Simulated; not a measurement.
**NaZn₄As₃ single point**

Input file of the program:

```yaml
crystal:
  lattice:
    - [2.069329, 3.456043, 0.059692]
    - [-2.177583, 3.518543, -0.09234]
    - [0.435485, -2.374381, 11.203316]
  atoms:
    - { symbol: Na, position: [0.551322, 0.430855, 0.520109], spin: 0.125 }
    - { symbol: Zn, position: [0.110684, 0.103053, 0.292992], spin: 0.125 }
    - { symbol: Zn, position: [0.949355, 0.904089, 0.72227], spin: 0.125 }
    - { symbol: Zn, position: [0.274178, 0.231167, 0.918563], spin: 0.125 }
    - { symbol: Zn, position: [0.651515, 0.725066, 0.097799], spin: 0.125 }
    - { symbol: As, position: [0.289415, 0.196625, 0.692886], spin: 0.125 }
    - { symbol: As, position: [0.766214, 0.776076, 0.332252], spin: 0.125 }
    - { symbol: As, position: [0.900622, 0.040713, 0.98234], spin: 0.125 }
kpoints:
  mp_grid: { grid: [5, 5, 2], shift: [0.0, 0.5, 0.5] }
magnetization:
  spin_polarized: true
scf:
  occupations: { method: fermi_dirac, width: 0.089 }
  lower_state_search: "off"
  max_iter: 200
hamiltonian:
  pseudopotentials: { kind: paw }
  xc: pbe
basis:
  ecutwfc: 420
  fft_grid_basis: typed
total_charge: 1.0
output:
  forces: true
  stress: true
  eigenvalues: true
  bader: true
  populations: true
  elf: true
  write_potential: true
  volumetric_format: npy
  dos:
    e_range: [-12, 8]
    de: 0.05
    projected: { site_lists: { As: [As], Na: [Na], Zn: [Zn] } }
checkpoint:
  read: saved_state
```

The saved state is an earlier solution for the same cell, perhaps on another mesh. The state carries no moments; the state need not be the lowest.

Excerpt of what it printed:

```
Pseudopotentials: kind: paw
Pseudopotential: Na, paw, valence charge 9, recommended cutoff 420 eV (normal), Na.paw
Pseudopotential: Zn, paw, valence charge 12, recommended cutoff 420 eV (normal), Zn.paw
Pseudopotential: As, paw, valence charge 15, recommended cutoff 420 eV (normal), As.paw
Functional definition: PBE
  exchange = pbe_x(kappa = kappa, mu = beta*pi^2/3)
  correlation = pbe_c(beta = beta)
Crystal: 8 atoms, lattice volume = 165.510 Å³
Basis set: ecut = 420 eV, 3211 PW (Γ), exchange–correlation on 54×60×160 points (8 copies of the dense FFT grid, shifted against one another)
Bands: 62, of which v1, the nominal top of the filled ones, is band 51 counted from 1 (50 counted from 0)
Symmetry: 1 space group operations
Space group: P1 (ITA 1), of the structure as read, at distance tolerance 5.5e-5 Å
Magnetic group: BNS 1.1 (UNI 1), of the structure as read, at distance tolerance 5.5e-5 Å
k-points: 25 of 50 (time reversal used)
Initial density: read from a saved state, or passed on in memory by an earlier SCF of this step, an earlier step, the calling program or the single point that the run made first
Starting moments: Σ|m| = 1 μB on 8 of 8 sites; this step starts from the density that it was given
Functional: x = pbe(κ = 0.804, μ = 0.2195), c = pbe(β = 0.0667)
Magnetization:  0.0000 μB (50.5000 up, 50.5000 down)
Absolute magnetization: 0.0000 μB (∫|ρ↑−ρ↓|, with the PAW one-centre terms)
Spin contamination: 0.0000 ħ² per cell (⟨S²⟩ above its minimum at these occupations)
Per-site moments (μB) at R_I (Å): [(-2.180e-7, 1.1919), (-2.440e-7, 0.9808), (-4.213e-7, 0.9486), (-3.321e-7, 0.9294), (-2.267e-7, 1.0759), (-4.058e-6, 0.9486), (-1.598e-6, 0.9808), (-2.875e-6, 0.9294)]
Free energy (F): -29339.7624 eV
Harris-Foulkes:  -29339.7624 eV  (|F-HF|=3.28e-9)
Internal energy: -29339.6839 eV  (E = F + TS)
E sigma→0 (E₀):  -29339.7232 eV
Entropy (-TS):   -0.0784 eV (-9.806 meV/atom)
Fermi energy:    7.3042 eV
--- Per-component energies (eV) ---
  E_band       = -913.6363
  E_kinetic    = 944.9744
  E_local      = -14498.0069  (includes V_loc(G=0)·N_el)
  E_nonlocal   = 550.9779
  E_hartree    = 6747.4796
  E_xc         = -817.3840
  E_vxc        = -485.1278  (∫ρ·V_xc dr)
  E_paw        = -13073.9643  (= ΣΔE_a)
  E_vpaw       = -921.4143  (= ΣTr[D̂ρ^β])
  E_aug_tail   = -0.0014  (compensation charges beyond the density's cutoff)
  E_ewald      = -9193.7591
  E_smearing   = -0.0784  (= −TS)
  E_deformation_potential = 13.2129  (in the stress; not in F)
--- Forces (eV/Å), atoms counted from 1 ---
  atom   1  Na    -0.1579     0.2759    -0.1308
  atom   2  Zn    -0.3912    -0.2911    -0.1386
  atom   3  Zn     0.7501    -0.9884     0.3394
  atom   4  Zn    -0.6902     1.1991    -1.1466
  atom   5  Zn     0.2758    -0.1126     0.4810
  atom   6  As    -0.8334     0.6291     0.0451
  atom   7  As     0.3731     0.1740    -0.7675
  atom   8  As     0.6736    -0.8860     1.3179
--- Stress (GPa, compression-positive) ---
        3.4938       2.8157       0.3208
        2.8157       9.1632      -0.8921
        0.3208      -0.8921       0.7636
  P = ⅓ Tr σ = 4.4735 GPa (44.735 kbar)
--- Löwdin populations: 8 sites ---
  site symbol       q [e]    m [muB]
     0     Na      8.3411     0.0000
     1     Zn     10.8229     0.0000
     2     Zn     10.7778     0.0000
     3     Zn     10.7590     0.0000
     4     Zn     10.8936     0.0000
     5     As     16.1805     0.0000
     6     As     16.1466     0.0000
     7     As     16.3318     0.0000
  spilling = 0.0074 (of n_electrons = 101.0000)
--- Bader charges: 8 sites ---
  site symbol  charge [e]  shift [e]    m [muB]
     0     Na      0.8382     0.0000     0.0000
     1     Zn      0.4861     0.0011     0.0000
     2     Zn      0.4824     0.0000     0.0000
     3     Zn      0.5499     0.0011     0.0000
     4     Zn      0.5674     0.0022     0.0000
     5     As     -0.6640     0.0006     0.0000
     6     As     -0.6397     0.0018     0.0000
     7     As     -0.6202     0.0002     0.0000
```

Origin: a strained cell with displaced atoms, so it need not be a known compound. Caveats: the k mesh is coarse if the cell is a metal; atoms or cell far from equilibrium; charged cell with a uniform background.

The run behind this (8 atoms in its input) took 2.8 min (wall time) on one thread (processor not recorded). The program was a development build.
